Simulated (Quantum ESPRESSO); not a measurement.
# Electric field gradients in Mg(BH$_{4}$)$_{2}$

```
CELL_PARAMETERS angstrom
      5.64911     0.00000     0.00000
      0.00000     5.64911     0.00000
      0.00000     0.00000     6.04082
ATOMIC_POSITIONS crystal
  Mg 0.50000 0.50000 0.49970
  Mg 0.00000 0.00000 0.99970
  B  0.23940 0.76060 0.74410
  B  0.73940 0.73940 0.24410
  B  0.76060 0.23940 0.74410
  B  0.26060 0.26060 0.24410
  H  0.04026 0.69960 0.80301
  H  0.80040 0.54026 0.30301
  H  0.95974 0.30040 0.80301
  H  0.19960 0.45974 0.30301
  H  0.45974 0.19960 0.30301
  H  0.69960 0.04026 0.80301
  H  0.54026 0.80040 0.30301
  H  0.30040 0.95974 0.80301
  H  0.37964 0.62036 0.82345
  H  0.87964 0.87964 0.32345
  H  0.62036 0.37964 0.82345
  H  0.12036 0.12036 0.32345
  H  0.23349 0.76651 0.54389
  H  0.73349 0.73349 0.04389
  H  0.76651 0.23349 0.54389
  H  0.26651 0.26651 0.04389
```
Geometry: a computed entry of the Materials Project; it was not checked against measured cells. It is Mg(BH4)2 in P4₂nm; whether this form has been observed was not checked. Stability against distortions was not tested. Forces on the atoms reach 0.20 eV/Å at this level.

Principal values are ordered |Vxx| ≤ |Vyy| ≤ |Vzz|, η = (Vxx − Vyy)/Vzz, and C_Q = eQVzz/h is given by its size. Cores are frozen. Against all-electron runs on small test molecules, this scheme's |Vzz| missed by +19 % on B, −3 to +1 % on H. Mg had no test against all-electron runs. The structure is static (0 K, no zero-point motion).

Quadrupole moments taken as inputs (sizes, barn, from the tables of PySCF and pymatgen): ²⁵Mg 0.199, ¹¹B 0.0406, ²H 0.00286.

What do the calculations give at each independent site (field gradients by the PAW reconstruction of the field gradient on a scalar-relativistic PBE ground state (a modified build of Quantum ESPRESSO, JTH datasets), 30 Ha, k-mesh 4×4×4 through Γ)?


```
site                               site symmetry  Vzz (a.u.)   η_Q  ∣C_Q∣ (MHz)
---------------------------------  -------------  ----------  ----  -----------
Mg (atoms 1, 2)                              2mm       0.079  0.26  3.68 (²⁵Mg)
B (atoms 3, 4, 5, 6)                           m       0.042  0.89   0.40 (¹¹B)
H1 (atoms 7, 8, 9, 10, 11, 12, …)              1       0.169  0.21    0.11 (²H)
H2 (atoms 15, 16, 17, 18)                      m       0.179  0.15    0.12 (²H)
H3 (atoms 19, 20, 21, 22)                      m       0.189  0.16    0.13 (²H)
```
